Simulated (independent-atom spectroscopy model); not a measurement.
Calculated by the mixture rule from the Elam, Ravel and Sieber tables (narrow beam). Densities come from database cells, mostly DFT-relaxed, and some compounds are hypothetical. Photon energy 8.048 keV.

**Question.** Order these materials by μ/ρ (cm²/g), smallest first.
A. NaLiYb₂F₈ (5.63 g/cm³)
B. GaTc (9.71 g/cm³)
C. Nb₂Bi₃Pb₂ClO₁₁ (7.757 g/cm³)
D. Re₂SbO₆ (8.93 g/cm³)
E. Zr₃Ni₂₀B₆ (8.226 g/cm³)
F. Sr₃Fe₂Cl₂O₄ (4.47 g/cm³)

**Answer.** E (62.06), A (99.05), B (122.8), F (140.5), D (165.8), C (189.7).
